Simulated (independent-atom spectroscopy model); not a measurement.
X-ray reflectivity of SiO₂ / LiNbO₃ / GaAs

Model calculation of the specular X-ray reflectivity by Parratt recursion with Névot-Croce roughness and Henke factors; no beam divergence or background; θ is the grazing angle of incidence, not 2θ. Photon energy 10000 eV; layers from the top.

```
 layer  density (g/cm³)  thickness (nm)  roughness of its top (nm)
  SiO₂             2.03              47                       0.83
LiNbO₃             4.21              17                       0.41
  GaAs             5.32       substrate                       0.98
```

(θ (°), log₁₀ R): (0.060, 0.00), (0.070, 0.00), (0.080, 0.00), (0.090, 0.00), (0.100, -0.01), (0.110, -0.01), (0.120, -0.01), (0.130, -0.01), (0.140, -0.01), (0.150, -0.02), (0.160, -0.02), (0.170, -0.06), (0.180, -0.41), (0.190, -0.07), (0.200, -0.10), (0.210, -0.22), (0.220, -0.13), (0.230, -0.14), (0.240, -0.44), (0.250, -2.50), (0.260, -2.70), (0.270, -1.44), (0.280, -1.15), (0.290, -1.20), (0.300, -1.54), (0.310, -2.28), (0.320, -2.11), (0.330, -1.72), (0.340, -1.67), (0.350, -1.84), (0.360, -2.23), (0.370, -3.01), (0.380, -4.10), (0.390, -2.86), (0.400, -2.44), (0.410, -2.26), (0.420, -2.25), (0.430, -2.42), (0.440, -2.90), (0.450, -3.85), (0.460, -2.95), (0.470, -2.53), (0.480, -2.41), (0.490, -2.51), (0.500, -2.82), (0.510, -3.55), (0.520, -4.18), (0.530, -3.26), (0.540, -2.97), (0.550, -2.91)

The reflectivity stays below one half from 0.24° on. Away from its ends the grid shows 7 minima deeper than 0.02 in log₁₀ R, and log₁₀ R is -2.9 at 0.55°.
